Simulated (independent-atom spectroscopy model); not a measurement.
Simulated survey. Each area is atoms × Dirac-Hartree-Slater cross section × dipole angular factor (unpolarised light) × TPP-2M mean free path, with flat transmission and tabulated elemental binding energies, so there are no chemical shifts. The TPP-2M gap parameter is set to 0, which shortens the paths if the solid is an insulator. At this photon energy non-dipole terms are ignored and TPP-2M is extrapolated. Listed are full shells bound by more than 14 eV, with kinetic energy above 150 eV and area above 1 % of the strongest (a doublet is listed only if both partners pass the cuts on binding and kinetic energy, and then whole if its stronger partner passes 1 %); Auger lines and the 2s levels of N, O and F are left out, and shallow levels are bands in real solids. Conditions: photon energy 9251.7 eV, 54.7° between source and analyser; density 5.455 g/cm³.

Q: Which composition gives this spectrum?

```
binding energy (eV)  relative intensity
               24.1                 3.2
               30.3                 2.0
               52.0                 2.6
              120.8                 1.1
              124.9                0.60
              162.5                 1.0
              163.6                0.55
              180.1                 2.0
              182.4                12.4
              191.2                 9.4
              230.9                 7.8
              339.7                25.6
              388.7                15.3
              480.5                15.2
             1070.8                 3.5
             1217.0                 7.2
             1248.1                 4.0
             1414.6                11.7
             1528.0                56.5
             1576.0                42.3
             1950.0               100.0
             2173.0                57.3
             2398.0                49.2
             2472.0                91.8
```

In this model the signal per atom, relative to the largest, is 1.00 for the peak at 1950.0, 0.350 for the peak at 1414.6, 0.393 for the peak at 2472.0, 0.104 for the peak at 1070.8.

A. Na₂Yb₃Ge₂S₈
B. NaYb₃GeS₇
C. Na₂Yb₃GeS₅
D. Na₂Yb₅GeS₅

A: B. Assignments: 24.1 Yb 5p3/2, 30.3 Yb 5p1/2, 52.0 Yb 5s, 120.8 Ge 3p3/2, 124.9 Ge 3p1/2, 162.5 S 2p3/2, 163.6 S 2p1/2, 180.1 Ge 3s, 182.4 Yb 4d5/2, 191.2 Yb 4d3/2, 230.9 S 2s, 339.7 Yb 4p3/2, 388.7 Yb 4p1/2, 480.5 Yb 4s, 1070.8 Na 1s, 1217.0 Ge 2p3/2, 1248.1 Ge 2p1/2, 1414.6 Ge 2s, 1528.0 Yb 3d5/2, 1576.0 Yb 3d3/2, 1950.0 Yb 3p3/2, 2173.0 Yb 3p1/2, 2398.0 Yb 3s, 2472.0 S 1s. Intensity over signal per atom gives Yb 100.0/1.00 ≈ 100, Ge 11.7/0.350 ≈ 33, S 91.8/0.393 ≈ 230, Na 3.5/0.104 ≈ 33, in the ratio 3 : 1 : 7 : 1.
